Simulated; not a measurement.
The relaxed structure here is a generated cell of AlRh: the first start was made by a random draw of sites in a space group, and the end was not matched to a known phase here, so it may be hypothetical.

The end point of a relaxation of AlRh. Space group P6/mmm (No. 191). Level of theory: PBE (plane waves to 420 eV, PAW, scalar-relativistic).

```cif
data_AlRh
_chemical_formula_sum 'Al1 Rh1'
_space_group_name_H-M_alt 'P 1'
_space_group_IT_number 1
_cell_length_a 2.76640
_cell_length_b 2.76640
_cell_length_c 4.81483
_cell_angle_alpha 90.000
_cell_angle_beta 90.000
_cell_angle_gamma 120.000
loop_
_space_group_symop_operation_xyz
  'x, y, z'
loop_
_atom_site_label
_atom_site_type_symbol
_atom_site_fract_x
_atom_site_fract_y
_atom_site_fract_z
_atom_site_occupancy
Al1 Al 0.00000 0.00000 0.00000 1
Rh1 Rh 0.00000 0.00000 0.50000 1
```

For AlRh, the volume per atom is 15.96 Å³ and the band gap is zero (metallic). The density of states at the Fermi level is about 1.0 states/eV/atom (0.05 eV Fermi–Dirac broadening, 19×19×10 k-mesh) and the shortest distances comes out as Al–Rh 2.41 Å; Al–Al 2.77 Å; Rh–Rh 2.77 Å. The k-mesh comes out as 19×19×10.

No spin polarisation in the result.

The run could not lose the symmetry of its start: the end is stationary, and may be a saddle point rather than a minimum.

All atoms sit on sites fixed by symmetry, so only the cell could relax.
